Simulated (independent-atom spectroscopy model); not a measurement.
Calculated: angle-resolved photoelectron peak ratio of a uniform film on a substrate, with effective attenuation lengths from TPP-2M inelastic mean free paths (nominal band gaps) corrected for elastic scattering by the single-scattering albedo, Dirac-Hartree-Slater cross sections, magic-angle geometry in the dipole approximation. Angles are from the surface normal. Film B₄C (2.25 g/cm³) on Si (2.33 g/cm³), photon energy 1486.7 eV, peaks B 1s (film) and Si 2s (substrate).

Attenuation lengths: 2.96 nm for the film peak in the film, 3.04 nm for the substrate peak in the film and 2.75 nm in the substrate.

Q: The model is R = R∞·[1 − exp(−d/(L_f cos θ))]/exp(−d/(L_s cos θ)), with L_f and L_s the lengths of the film and substrate peaks in the film, and R∞ = 1.068 the ratio of the two bulk signals. How thick is the film?

```tsv
emission angle (°)	film/substrate ratio
0	3.09
10	3.17
20	3.46
30	4.05
40	5.20
45	6.19
50	7.71
55	10.2
```

A: d = 4.1 nm. At normal emission 1 − exp(−d/L_f) = 0.749 and exp(−d/L_s) = 0.259, which gives R ≈ 3.09.
